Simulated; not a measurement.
# Will it converge? TiIN

The cell (6 atoms) is TiIN as an experimental structure (space group Pmmn). Sizeable forces remain on the atoms, so the positions aren't those of the computed minimum. Source: COD entry 1537488; the sample's temperature and pressure aren't taken into account, and it need not be the stable phase.

```
N Ti I
1.0
     3.51500    0.00000    0.00000
     0.00000    3.94100    0.00000
     0.00000    0.00000    8.95500
N Ti I
2 2 2
Direct
  0.50000 0.50000 0.97000
  0.00000 0.00000 0.03000
  0.00000 0.50000 0.08000
  0.50000 0.00000 0.92000
  0.50000 0.50000 0.31500
  0.00000 0.00000 0.68500
```

Atoms are numbered from 1 in the order listed.

The calculation used DFT, r2SCAN, PAW, plane waves, scalar-relativistic in a development build ahead of 0.2.0.

```json
{"Plane-wave cutoff": "500 eV", "k-point mesh": "6×5×3 (Γ-centred)", "Occupations": "Gaussian smearing, 0.02 eV", "Valence electrons": "68", "Spin": "collinear, starting moments Ti3 1.00, Ti4 -1.00 μB"}
```

The starting density is a sum of atomic densities. β is the mixing step of the charge; the magnetisation has a step of its own, which the program sets unless it is named.

Gaps of semilocal functionals run low against measured ones. Only one magnetic start was run, with no search, so the state need not be the lowest.

Default run: converged in 22 iterations, non-magnetic, a gap of 0.33 eV on the k-mesh. The search for lower states is off, and runs that name a mixer don't switch to direct minimisation.

(1) Change to linear mixing, β 0.05, no preconditioner (limit 60 iterations). Does it converge, and to what?

(2) Outcome with mesh with a zero?

(3) What happens with Methfessel–Paxton smearing, width 0.05 eV (limit 60 iterations)?

(4) What happens with Fermi–Dirac width 0.01 eV, no switch to direct minimisation (limit 60 iterations)?

Answers

(1) Not converged after 60 iterations. 

(2) Input refused. invalid value for `kpoints.mp_grid.grid`: each dimension must be in 1..=255

(3) Converged in 22 iterations: free energy unchanged, zero-width estimate unchanged.

(4) Converged in 22 iterations: free energy unchanged, zero-width estimate unchanged.

Run times: 4 of the runs behind this (inputs of 6 atoms; 1 unconverged or failed) lasted 1.9 to 3.7 min of wall time each, on 2 threads of Intel Xeon at 2.5 GHz (Skylake/Cascade Lake). Launch command: `dft run input.yaml --threads 2 --pin off --max-ram 5120MiB --backend cpu --events-out ev --progress --plain --runs-dir out`. The hosts were shared with other jobs.
